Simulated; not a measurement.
Data:

Interlayer sliding in a free bilayer taken from bulk BN (h-BN type, space group P6_3/mmc): the upper half of the atoms below is shifted in the plane.

```yaml
crystal:
  lattice:
    - [2.50643, 0.00000, 0.00000]
    - [1.25322, 2.17063, 0.00000]
    - [0.00000, 0.00000, 18.30692]
  atoms:
    - { symbol: B, position: [0.66667, 0.66667, 0.40817] }
    - { symbol: N, position: [0.33333, 0.33333, 0.40808] }
    - { symbol: B, position: [0.33333, 0.33333, 0.59183] }
    - { symbol: N, position: [0.66667, 0.66667, 0.59192] }
```

In-plane vectors a = (2.506, 0.000) Å, b = (1.253, 2.171) Å, area 5.44 Å². The shift is s times the vector a (length 2.506 Å), so s = 1 restores the start. Atoms relax along the normal only. γ = [E(shift) − E(0)] / area.

Level of theory: PBE-D3(BJ) (plane waves to 420 eV, PAW, scalar-relativistic). k mesh 15×15×1 (Γ-centred), Fermi-Dirac smearing 0.05 eV. E is the zero-smearing estimate. BN was relaxed with its symmetry unable to fall. γ is measured from zero shift.

The scan covers s from 0.000 to 0.917 in 12 points.

Task: Does γ have a local minimum between the ends of the line, and at which s?

Result: No computed point is one.

Task: At which s is γ highest?

Result: s = 0.500.

Task: What is the highest γ among twelve even steps of s?

Result: 31.5 mJ/m².

Task: By how much does the gap between the layers widen from the lowest to the highest stacking on this line?

Result: 0.1 Å.

Task: Which atoms are eclipsed at s = 0.500?

Result: No atom directly above another.

(The slope of γ gives the shear force per area between the displaced halves; near zero shift its curvature is an elastic stiffness.)
